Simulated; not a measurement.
MgSe (rock salt)

```xyz
2
Lattice="0.0000 2.7361 2.7361 2.7361 0.0000 2.7361 2.7361 2.7361 0.0000" Properties=species:S:1:pos:R:3 pbc="T T T"
Se     0.0000     0.0000     0.0000
Mg     2.7361     2.7361     2.7361
```

In each cell atom 1 (Se, nearest neighbour Mg at 2.736 Å; its periodic images, 3.9 Å or more away, move with it) moves by s·(0.000, 0.000, 1.000) (along Cartesian z), the rest being held.

The numbers are results of r2SCAN (plane waves to 500 eV, PAW, scalar-relativistic), not measurements. k mesh 8×8×8 (Γ-centred), Fermi-Dirac smearing 0.05 eV. F∥ is the force on the atom along that direction. MgSe was relaxed with its symmetry unable to fall.

```tsv
s (Å)	F∥ (eV/Å)
-0.550	3.843
-0.440	2.279
-0.330	1.275
-0.220	0.653
-0.110	0.269
0.000	0.000
0.110	-0.269
0.220	-0.653
0.330	-1.275
0.440	-2.279
0.550	-3.843
```

### Question
What is the force constant k = d²E/ds² of this move at s = 0?

### Answer
2.27 eV/Å². The forces along the line at the two nearest points give (0.269 − (-0.269)) / (2·0.110) = 2.45 eV/Å²; the next pair corrects for the finite step.

### Question
With two atoms in the cell this is the zone-centre optical mode. What wavenumber follows (transverse: no LO-TO term)?

### Answer
182 cm⁻¹. Reduced mass μ = 18.59 u; ν̃ = 521.5·√(k/μ) with k = 2.27 eV/Å².

(For displaced atoms, the force is minus the slope of the energy, and its curvature is a force constant, which sets phonon frequencies.)
